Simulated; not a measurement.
The start is a generated cell, AlFe built in the AFLOW prototype AB_oP8_62_c_c (B31, as in MnP). The structure is fully relaxed (lattice and positions, P = 0) with PBE (plane waves to 420 eV, PAW, scalar-relativistic). The first steps use a coarse 7×10×6 k-mesh.

Initial structure:
```yaml
crystal:
  lattice:
    - [5.12832, 0.00000, 0.00000]
    - [0.00000, 3.11147, 0.00000]
    - [0.00000, 0.00000, 5.77563]
  atoms:
    - { symbol: Al, position: [0.50560, 0.25000, 0.69520] }
    - { symbol: Al, position: [0.00560, 0.25000, 0.80480] }
    - { symbol: Al, position: [0.49440, 0.75000, 0.30480] }
    - { symbol: Al, position: [0.99440, 0.75000, 0.19520] }
    - { symbol: Fe, position: [0.68790, 0.25000, 0.06960] }
    - { symbol: Fe, position: [0.18790, 0.25000, 0.43040] }
    - { symbol: Fe, position: [0.31210, 0.75000, 0.93040] }
    - { symbol: Fe, position: [0.81210, 0.75000, 0.56960] }
```
Spin-polarised start, with parallel moments on Fe.

### Question
How large is the pressure on the unrelaxed cell, and of which sign?

### Answer
+33.7 GPa (positive: the cell is compressed).

### Question
How much energy is released per atom?

### Answer
0.50 eV/atom.

### Question
How does the volume change?

### Answer
+17.1 %, from 11.52 to 13.49 Å³/atom.

### Question
How do the shortest distances between atoms change?

### Answer
The closest pairs of elements (up to four, under 3.6 Å), start → end: Al–Fe 2.23 → 2.51 Å; Fe–Fe 2.60 → 2.43 Å; Al–Al 2.64 → 2.66 Å.

### Question
What band gap does the relaxed structure have at this level?

### Answer
Zero (metallic).

### Question
What magnetic moments remain?

### Answer
Net 0.75 μB/atom, ferromagnetic.

### Question
Write out the relaxed structure.

### Answer

Space group Pnma (No. 62); a = 6.1200 Å, b = 2.6597 Å, c = 6.6291 Å, α = β = γ = 90.00°

```csv
atom,site,symmetry,x,y,z
Al,4c,.m.,0.0195,0.2500,0.1799
Fe,4c,.m.,0.1594,0.2500,0.5437
```

The space group stays Pnma (No. 62) (the run could not lower it), with 8 atoms in the primitive magnetic cell. Final values are on a 8×17×7 k-mesh of the relaxed cell. Spin state reached: ferromagnetic (net 0.75 μB/atom), from parallel starting moments; other spin orders were not run from this start.

The run could not lose the symmetry of its start: the end is stationary, and may be a saddle point rather than a minimum.

The relaxed structure here is a generated cell of AlFe: the first start was made by placing the elements on the sites of a structure type, and the end was not matched to a known phase here, so it may be hypothetical. Known forms of AlFe include space group No. 221.
